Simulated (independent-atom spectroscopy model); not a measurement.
Simulated ion backscattering from a thin film (Rutherford cross sections with L'Ecuyer screening, mean atomic weights, no energy loss or resonances); ideal resolution, and atoms about as light as the ion give no peak. Conditions: 0.3 MeV ¹H ions, scattering angle 165°.

Question: Which composition gives this spectrum?

```csv
energy (keV),relative intensity
288.7,40.7
290.2,100.0
291.9,35.7
```

In this model the signal per atom, relative to the largest, is 0.570 for the peak at 288.7, 0.700 for the peak at 290.2, 1.00 for the peak at 291.9.

A. Nd₂Sn₄Rh
B. Nd₅Sn₁₅Rh₈
C. NdSn₄Rh₂
D. NdSnRh

Answer: C. Assignments: 288.7 Rh, 290.2 Sn, 291.9 Nd. Intensity over signal per atom gives Rh 40.7/0.570 ≈ 71, Sn 100.0/0.700 ≈ 140, Nd 35.7/1.00 ≈ 36, in the ratio 2 : 4 : 1.
